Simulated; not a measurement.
The relaxed structure here is a generated cell of Sr: the first start was made by a random draw of sites in a space group, and the end was not matched to a known phase here, so it may be hypothetical. Known forms of Sr include space group No. 225.

One stationary structure of Sr. Space group P-62m (No. 189). Level of theory: r2SCAN (plane waves to 500 eV, PAW, scalar-relativistic).

```cif
data_Sr4
_chemical_formula_sum 'Sr4'
_space_group_name_H-M_alt 'P 1'
_space_group_IT_number 1
_cell_length_a 7.28915
_cell_length_b 7.28915
_cell_length_c 6.90660
_cell_angle_alpha 90.000
_cell_angle_beta 90.000
_cell_angle_gamma 120.000
loop_
_space_group_symop_operation_xyz
  'x, y, z'
loop_
_atom_site_label
_atom_site_type_symbol
_atom_site_fract_x
_atom_site_fract_y
_atom_site_fract_z
_atom_site_occupancy
Sr1 Sr 0.00000 0.00000 0.00000 1
Sr2 Sr 0.33870 0.33870 0.50000 1
Sr3 Sr 0.66130 0.00000 0.50000 1
Sr4 Sr 0.00000 0.66130 0.50000 1
```

For Sr, the volume per atom comes out as 79.45 Å³, the band gap is zero (metallic) and the density of states at the Fermi level is about 1.3 states/eV/atom (0.05 eV Fermi–Dirac broadening, 8×8×7 k-mesh). The shortest Sr–Sr distance comes out as 4.17 Å. The k-mesh is 8×8×7.

The run was made without spin polarisation.

The run could not lose the symmetry of its start, so the end can be a saddle point.
